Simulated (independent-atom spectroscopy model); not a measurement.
Calculated for a thin film: kinematic factor at the mean atomic weight, Rutherford cross section in the laboratory frame with L'Ecuyer screening, area = atoms × cross section. Energy loss, isotope splitting and nuclear resonances are left out, resolution is ideal, and atoms about as light as the ion give no peak. Conditions: 0.2 MeV ¹H ions, scattering angle 160°.

Problem. Which composition gives this spectrum?

```tsv
energy (keV)	relative intensity
174.0	7.3
195.9	100.0
```

In this model the signal per atom, relative to the largest, is 0.0365 for the peak at 174.0, 1.00 for the peak at 195.9.

A. Si₂Os
B. Si₂Os₃
C. SiOs
D. Si₃Os₂

Solution. A. Assignments: 174.0 Si, 195.9 Os. Intensity over signal per atom gives Si 7.3/0.0365 ≈ 200, Os 100.0/1.00 ≈ 100, in the ratio 2 : 1.
